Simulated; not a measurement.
InAgO2 in space group R-3m (No. 166; In on 3b, Ag on 3a, O on 6c), plane-wave PAW PBE. The conduction-band minimum lies at Γ, with 1 equivalent valley. Second derivatives d²E/dk² of the lowest band at one valley (eV·Å²), along Cartesian directions:

| direction | d²E/dk² |
|---|---|
| [100] | 25.46 |
| [010] | 25.46 |
| [001] | 31.83 |
| [110] | 25.46 |
| [101] | 28.65 |
| [011] | 28.65 |

### Question
Find the principal effective masses, the density-of-states mass and the conductivity mass.

### Answer
Off-diagonal terms follow from H_xy = H[110] − (H_xx + H_yy)/2, and m*/mₑ = 7.620 eV·Å² over each eigenvalue: 0.24, 0.30, 0.30. One valley's DOS mass (m₁m₂m₃)^(1/3) = 0.28, conductivity mass 3/(Σ 1/mᵢ) = 0.28 mₑ.

### Question
What effective density of states Nc follows at 300 K for parabolic valleys?

### Answer
Nc = 2.509e19 × 1 × (0.28)^(3/2) ≈ 3.7e18 cm⁻³.

The workflow started from a Materials Project entry (that database holds measured and hypothetical structures alike); the Crystallography Open Database files this formula in space group No. 166, but the cells were not matched. Whether it is the stable phase at ambient conditions was not checked. The PBE relaxation kept the symmetry of its start; whether a distortion lowers the energy is not shown. The run is not spin-polarised. Spin–orbit coupling is left out wherever it is not named.

Potentials: the later of the program's two PAW sets.

Edges and masses are those of Kohn–Sham bands, whose gap is no quasiparticle gap.
